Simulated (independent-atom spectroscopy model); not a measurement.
Model calculation of the angle-resolved photoelectron peak ratio of a uniform film on a substrate, with effective attenuation lengths from TPP-2M inelastic mean free paths (nominal band gaps) corrected for elastic scattering by the single-scattering albedo, Dirac-Hartree-Slater cross sections, magic-angle geometry in the dipole approximation. Angles are from the surface normal. Film Bi₂Se₃ (6.43 g/cm³) on GaAs (5.32 g/cm³), photon energy 9251.7 eV, peaks Bi 3p3/2 (film) and As 2s (substrate).

Attenuation lengths: 8.58 nm for the film peak in the film, 10.6 nm for the substrate peak in the film and 11.0 nm in the substrate.

Q: The model is R = R∞·[1 − exp(−d/(L_f cos θ))]/exp(−d/(L_s cos θ)), with L_f and L_s the lengths of the film and substrate peaks in the film, and R∞ = 2.011 the ratio of the two bulk signals. How thick is the film?

```csv
emission angle (°),film/substrate ratio
0,0.398
10,0.404
20,0.425
30,0.463
40,0.529
45,0.576
50,0.640
55,0.725
```

A: d = 1.6 nm. At normal emission 1 − exp(−d/L_f) = 0.170 and exp(−d/L_s) = 0.860, which gives R ≈ 0.398.
